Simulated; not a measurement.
LiNbO3:
```yaml
crystal:
  lattice:
    - [2.59127, 1.49607, 4.54937]
    - [-2.59127, 1.49607, 4.54937]
    - [0.00000, -2.99214, 4.54937]
  atoms:
    - { symbol: Li, position: [0.75000, 0.75000, 0.75000] }
    - { symbol: Li, position: [0.25000, 0.25000, 0.25000] }
    - { symbol: Nb, position: [0.00000, 0.00000, 0.00000] }
    - { symbol: Nb, position: [0.50000, 0.50000, 0.50000] }
    - { symbol: O, position: [0.62958, 0.87042, 0.25000] }
    - { symbol: O, position: [0.37042, 0.12958, 0.75000] }
    - { symbol: O, position: [0.25000, 0.62958, 0.87042] }
    - { symbol: O, position: [0.75000, 0.37042, 0.12958] }
    - { symbol: O, position: [0.87042, 0.25000, 0.62958] }
    - { symbol: O, position: [0.12958, 0.75000, 0.37042] }
```

Relaxed with PBEsol.

Problem. Decompose the optical modes at the zone centre into irreducible representations, and say which are infrared and Raman allowed.

Solution. Point group -3m: Γ_opt = A1g + 2A1u + 3A2g + 3A2u + 4Eg + 5Eu. Infrared: A2u, Eu. Raman: A1g, Eg.

Problem. Assign frequencies (DFPT, plane-wave PAW PBEsol; without the LO–TO term).

Solution. A2u 202i, A2g 101i, Eu 100i, A2u 65, Eg 171, Eu 183, A1u 274, A1g 379, Eu 381, A2g 405, Eg 408, A1u 417, Eu 421, A2u 465, Eg 470, Eu 512, Eg 559, A2g 872 cm⁻¹.

Space group R-3c. The workflow started from a Materials Project entry (that database holds measured and hypothetical structures alike); the Crystallography Open Database files this formula in space group No. 167, but the cells were not matched. It is not the phase usual at ambient conditions (space group No. 161). The cell was relaxed with PBEsol under the symmetry of its start. At this level the phase is dynamically unstable (imaginary phonons). The run is not spin-polarised.

Potentials: the earlier of the program's two PAW sets. The files were generated under PBE; for other functionals the program regenerates the frozen cores, and for LDA and PBEsol the local potential too.
